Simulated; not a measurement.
Data:

ZrS₂ (CdI2 type)

```yaml
crystal:
  lattice:
    - [3.63482, 0.00000, 0.00000]
    - [-1.81741, 3.14785, 0.00000]
    - [0.00000, 0.00000, 5.71966]
  atoms:
    - { symbol: Zr, position: [0.00000, 0.00000, 0.00000] }
    - { symbol: S, position: [0.33333, 0.66667, 0.25534] }
    - { symbol: S, position: [0.66667, 0.33333, 0.74466] }
```

Two-dimensional scan of atom 3 (S, nearest neighbour Zr at 2.557 Å; its periodic images, 3.6 Å or more away, move with it): u runs along (1.000, 0.000, 0.000), v along (0.000, 1.000, 0.000) (Cartesian). Cell and other atoms are fixed.

Level of theory: PBE-D3(BJ) (plane waves to 420 eV, PAW, scalar-relativistic). k mesh 8×8×5 (Γ-centred), Fermi-Dirac smearing 0.05 eV. The energy includes the smearing's −TS. Points where atoms come too close for the PAW data are left out (x in tables, blank in figures). ZrS2 is run without spin polarisation. ZrS2 was relaxed with its symmetry unable to fall. The zero of ΔE is the undisplaced structure. Axes are in Å.

The scan covers u from -0.640 to 0.640 Å in 7 points and v from -0.640 to 0.640 Å in 7 points.

Is the undisplaced position a minimum, a maximum or a saddle of this map?

A minimum.

What are the two principal curvatures of the energy at the centre?

4.5 eV/Å², isotropic.

(A displaced cell: forces are minus the slopes of the energy, force constants its curvatures, and phonons follow from these.)
